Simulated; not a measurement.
Input:

Ti$_{2}$N:
```cif
data_N2Ti4
_chemical_formula_sum 'Ti4 N2'
_space_group_name_H-M_alt 'P42/mnm'
_space_group_IT_number 136
_space_group_name_Hall '-P 4n 2n'
_cell_length_a 4.95281
_cell_length_b 4.95281
_cell_length_c 3.03346
_cell_angle_alpha 90.000
_cell_angle_beta 90.000
_cell_angle_gamma 90.000
loop_
_atom_site_label
_atom_site_type_symbol
_atom_site_symmetry_multiplicity
_atom_site_Wyckoff_symbol
_atom_site_fract_x
_atom_site_fract_y
_atom_site_fract_z
_atom_site_occupancy
Ti1 Ti 4 f 0.29709 0.29709 0.00000 1
N1 N 2 a 0.00000 0.00000 0.00000 1
```

This is the PBE-relaxed structure.

Question: All from the unnamed program at the PBE level (PAW), unless another level is named. Estimate the electronic character.

Answer: metallic (no gap).

Question: What about the formation energy from the elements (no fitted shifts)?

Answer: -1.31 eV/atom.

Question: Predict the density of states at the Fermi level.

Answer: 0.50 states/eV per atom (mean over ±0.08 eV).

Space group P4_2/mnm (anti-rutile). The workflow started from an entry of the Crystallography Open Database (COD), which files this formula under 2 space groups. Whether it is the stable phase at ambient conditions was not checked. The cell was relaxed with PBE under the symmetry of its start; whether a distortion lowers the energy is not shown. The run is not spin-polarised. The references are the lowest solids computed at this level, not always the standard phases (solids in place of the gases).

Potentials: the later of the program's two PAW sets.
